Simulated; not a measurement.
Input:

Ta2Si:
```
CELL_PARAMETERS angstrom
     -3.09676     3.09676     2.54139
      3.09676    -3.09676     2.54139
      3.09676     3.09676    -2.54139
ATOMIC_POSITIONS crystal
  Ta 0.66332 0.83668 0.50000
  Ta 0.33668 0.16332 0.50000
  Ta 0.83668 0.33668 0.17335
  Ta 0.16332 0.66332 0.82665
  Si 0.25000 0.25000 0.00000
  Si 0.75000 0.75000 0.00000
```

This is the PBE-relaxed structure.

All from the unnamed program at the PBE level (PAW), unless another level is named. Give the electronic character.

metallic (no gap).

What about the density of states at the Fermi level?

0.50 states/eV per atom (mean over ±0.08 eV).

Next, the formation energy from the elements (no fitted shifts)?

-0.56 eV/atom.

Space group I4/mcm. The workflow started from a Materials Project entry (that database holds measured and hypothetical structures alike); the Crystallography Open Database copy checked does not list it. Its standing as an ambient phase is unchecked. The PBE relaxation kept the symmetry of its start; whether a distortion lowers the energy is not shown. The run is not spin-polarised. The references are the lowest solids computed at this level, not always the standard phases. Scalar-relativistic: spin–orbit coupling is off unless named, which matters more the heavier the elements.

Potentials: the earlier of the program's two PAW sets.
